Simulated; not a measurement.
**CsYCdSe₃, vacancy hop by nudged elastic band**

Launch command:

```bash
dft run input.yaml --threads 4 --pin off --max-ram 8192MiB --backend cpu --events-out ev --progress --plain --runs-dir out
```

input.yaml:

```yaml
crystal:
  lattice:
    - [8.607486, 2.7e-07, 0.0]
    - [2.15187175, -8.03106193, 0.0]
    - [0.0, 0.0, -11.233942]
  atoms:
    - { symbol: Cs, position: [0.36937394, 0.51356594, 0.74977145] }
    - { symbol: Cs, position: [0.13015627, 0.48483556, 0.24986281] }
    - { symbol: "Y", position: [0.00112353, -0.00157424, -0.00013491] }
    - { symbol: "Y", position: [0.00354262, -0.00430038, 0.50175798] }
    - { symbol: Cd, position: [0.22979285, 0.08347955, 0.74931276] }
    - { symbol: Cd, position: [0.26996969, 0.91378008, 0.25231396] }
    - { symbol: Se, position: [0.18731157, 0.23985217, 0.95357658] }
    - { symbol: Se, position: [0.31236898, 0.75797179, 0.45477987] }
    - { symbol: Se, position: [0.30742118, 0.76339183, 0.0459647] }
    - { symbol: Se, position: [0.19020375, 0.23988193, 0.54455328] }
    - { symbol: Se, position: [0.02787763, 0.88071565, 0.74982255] }
    - { symbol: Se, position: [0.47221767, 0.11529616, 0.25017625] }
    - { symbol: Cs, position: [0.87378644, 0.51224488, 0.74907624] }
    - { symbol: Cs, position: [0.62689923, 0.4861492, 0.24962045] }
    - { symbol: "Y", position: [0.49711595, -0.00229771, -0.00052317] }
    - { symbol: "Y", position: [0.4975655, 0.00309028, 0.50045701] }
    - { symbol: Cd, position: [0.72859358, 0.08112289, 0.75265341] }
    - { symbol: Cd, position: [0.77021994, 0.91888492, 0.25043738] }
    - { symbol: Se, position: [0.69338863, 0.24182474, 0.95561815] }
    - { symbol: Se, position: [0.81361225, 0.75644914, 0.45417474] }
    - { symbol: Se, position: [0.69218295, 0.24054169, 0.54406682] }
    - { symbol: Se, position: [0.52848419, 0.87945978, 0.74498512] }
    - { symbol: Se, position: [0.96725773, 0.12310047, 0.25203326] }
kpoints:
  mp_grid: { grid: [2, 2, 2] }
magnetization:
  spin_polarized: false
scf:
  occupations: { method: fermi_dirac, width: 0.05 }
hamiltonian:
  pseudopotentials: { kind: paw }
  xc: pbe
basis:
  ecutwfc: 420
neb:
  images: 5
  relax_end_points: true
  climbing: true
  f_tol: 0.05
  max_iterations: 40
  order_check: false
  final_atoms:
    - { symbol: Cs, position: [0.36937394, 0.51356594, 0.74977145] }
    - { symbol: Cs, position: [0.13015627, 0.48483556, 0.24986281] }
    - { symbol: "Y", position: [0.00112353, -0.00157424, -0.00013491] }
    - { symbol: "Y", position: [0.00354262, -0.00430038, 0.50175798] }
    - { symbol: Cd, position: [0.22979285, 0.08347955, 0.74931276] }
    - { symbol: Cd, position: [0.26996969, 0.91378008, 0.25231396] }
    - { symbol: Se, position: [0.18731157, 0.23985217, 0.95357658] }
    - { symbol: Se, position: [0.31236898, 0.75797179, 0.45477987] }
    - { symbol: Se, position: [0.30742118, 0.76339183, 0.0459647] }
    - { symbol: Se, position: [0.19020375, 0.23988193, 0.54455328] }
    - { symbol: Se, position: [-0.19065207, 0.75676376, 1.04535858] }
    - { symbol: Se, position: [0.47221767, 0.11529616, 0.25017625] }
    - { symbol: Cs, position: [0.87378644, 0.51224488, 0.74907624] }
    - { symbol: Cs, position: [0.62689923, 0.4861492, 0.24962045] }
    - { symbol: "Y", position: [0.49711595, -0.00229771, -0.00052317] }
    - { symbol: "Y", position: [0.4975655, 0.00309028, 0.50045701] }
    - { symbol: Cd, position: [0.72859358, 0.08112289, 0.75265341] }
    - { symbol: Cd, position: [0.77021994, 0.91888492, 0.25043738] }
    - { symbol: Se, position: [0.69338863, 0.24182474, 0.95561815] }
    - { symbol: Se, position: [0.81361225, 0.75644914, 0.45417474] }
    - { symbol: Se, position: [0.69218295, 0.24054169, 0.54406682] }
    - { symbol: Se, position: [0.52848419, 0.87945978, 0.74498512] }
    - { symbol: Se, position: [0.96725773, 0.12310047, 0.25203326] }
```

Origin of the cell: a database entry, scaled a little.

The cell is 2×1×1 cells of CsYCdSe3 with one Se taken out; atom 11 (Se) hops into the empty site, 4.08 Å away before the end points are relaxed. All atoms were shaken by about 0.02 Å first.

Output (shortened):

```
SCF iter   1: F=—  HF=-131285.172425 eV  Δρ=1.78e-3  dr2=9.63e-2  defer=17
SCF iter   2: F=—  HF=-131285.161347 eV  Δρ=1.03e-3  dr2=2.48e-2  defer=79
SCF iter   3: F=—  HF=-131285.156144 eV  Δρ=3.50e-4  dr2=2.86e-3  defer=79
[… 3 lines left out …]
SCF iter   7: F=—  HF=-131285.155863 eV  Δρ=1.08e-5  dr2=2.33e-6  defer=140
SCF iter   8: F=—  HF=-131285.155865 eV  Δρ=4.85e-6  dr2=4.28e-7  defer=140
SCF iter   9: F=-131285.155865 eV  HF=-131285.155865 eV  Δρ=2.03e-6  dr2=7.60e-8
NEB iter   1: max|band force component| = 5.090e0 eV/Å  barrier→ = 3.1333 eV  barrier← = 3.2224 eV  Δτ_max = 0.2000 Å  (66 SCF iters)
NEB iter   2: max|band force component| = 1.562e0 eV/Å  barrier→ = 1.9839 eV  barrier← = 2.0730 eV  Δτ_max = 0.1159 Å  (46 SCF iters)
NEB iter   3: max|band force component| = 2.822e-1 eV/Å  barrier→ = 1.8073 eV  barrier← = 1.8964 eV  CI = image 3  Δτ_max = 0.0683 Å  (43 SCF iters)
NEB iter   4: max|band force component| = 1.904e-1 eV/Å  barrier→ = 1.7698 eV  barrier← = 1.8588 eV  CI = image 3  Δτ_max = 0.0520 Å  (39 SCF iters)
NEB iter   5: max|band force component| = 7.778e-2 eV/Å  barrier→ = 1.7571 eV  barrier← = 1.8462 eV  CI = image 3  Δτ_max = 0.0486 Å  (37 SCF iters)
NEB iter   6: max|band force component| = 5.203e-2 eV/Å  barrier→ = 1.7515 eV  barrier← = 1.8406 eV  CI = image 3  Δτ_max = 0.0375 Å  (36 SCF iters)
NEB iter   7: max|band force component| = 4.652e-2 eV/Å  barrier→ = 1.7496 eV  barrier← = 1.8387 eV  CI = image 3  Δτ_max = 0.0000 Å  (35 SCF iters)
--- NEB band (7 images, 7 band iterations, 302 SCF iterations, 122 more in tests of the images' electronic states and relaxations of end points) ---
  forward barrier  = 1.749641 eV
  backward barrier = 1.838734 eV
  lagrangian_above_aufbau_ev (what the smearing adds, to first order; not taken off the barriers): saddle image -0.003606 eV, end points -0.000000 and -0.000000 eV
  climbing image's point = of an order that was not read
  energies are F+E_penalty+E_count in eV, relative to image 0
  image     s (Å)  Δ vs image 0  max|band force component| (eV/Å)
      0    0.0000      0.000000                                 —
      1    0.8393      0.248079                          2.542e-2
      2    1.6787      1.134266                          2.603e-2
  *   3    2.5181      1.749641                          4.652e-2
      4    3.2773      0.968828                          2.874e-2
      5    4.0365      0.105365                          1.552e-2
      6    4.7955     -0.089093                                 —
```

The converged band:

```csv
image,path over all atoms (Å),ΔF (eV),Se x,y,z (Å)
0,0.00,0.000,2.13,-7.06,-8.56
1,0.84,0.248,1.96,-6.77,-9.04
2,1.68,1.134,1.51,-6.47,-9.63
3,2.52,1.750,0.96,-6.33,-10.20
4,3.28,0.969,0.60,-6.30,-10.80
5,4.04,0.105,0.25,-6.26,-11.37
6,4.80,-0.089,0.04,-6.17,-11.73
```

Highest image (3), forces in eV/Å:

```xyz
23
Lattice="8.607 0.000 0.000 2.152 -8.031 0.000 0.000 0.000 -11.234" Properties=species:S:1:pos:R:3:forces:R:3 pbc="T T T" image=3
Cs    4.190   -4.167   -8.550   -0.005   -0.007   -0.008
Cs    2.234   -3.953   -2.778    0.001   -0.001    0.001
Y     0.124   -0.287   -0.184   -0.032    0.047    0.024
Y    -0.047   -0.026   -5.435   -0.002    0.003    0.006
Cd    1.865   -0.500   -8.446    0.003   -0.011   -0.004
Cd    4.371   -7.492   -2.896    0.006    0.004    0.009
Se    2.252   -2.005  -10.662    0.003   -0.004    0.000
Se    4.236   -6.112   -5.150    0.002   -0.003   -0.002
Se    4.445   -6.281   -0.596   -0.009    0.015    0.001
Se    2.099   -1.826   -6.168    0.000    0.003   -0.003
Se    0.962   -6.332  -10.200    0.021   -0.029   -0.011
Se    4.382   -1.005   -2.892    0.003   -0.004   -0.005
Cs    8.451   -4.014   -7.967    0.003   -0.012   -0.003
Cs    6.422   -3.931   -2.854    0.000    0.000    0.002
Y     4.341   -0.160    0.043    0.008    0.002    0.012
Y     4.296    0.056   -5.662    0.000    0.001    0.009
Cd    6.752   -0.321   -8.579   -0.002   -0.010    0.004
Cd    8.595   -7.191   -2.383   -0.003   -0.004   -0.006
Se    6.522   -2.010  -10.721    0.003    0.013   -0.003
Se    8.619   -6.148   -4.935    0.000    0.004    0.002
Se    6.450   -1.708   -6.334   -0.005   -0.001   -0.004
Se    6.319   -7.111   -8.476    0.002   -0.001   -0.009
Se    8.619   -1.082   -2.895    0.003   -0.006   -0.012
```

Barrier of this path: 1.75 eV forwards, 1.84 eV backwards, after 7 band iterations.

Caveats: the k mesh is coarse if the cell is a metal; a small cell with a neutral vacancy and no spin, whose shape can make like sites unlike; the cell is held at a rescaled volume, and strain moves barriers; the hop was drawn among near neighbours and need not be the easiest path; few images and a loose tolerance, and neither the top nor the ends were tested for their order; another atom moves far along the path.

It ran for 23 min on 4 threads of Arm Neoverse V1 (shared host), peak memory 5.9 GiB, from the program's own first density.
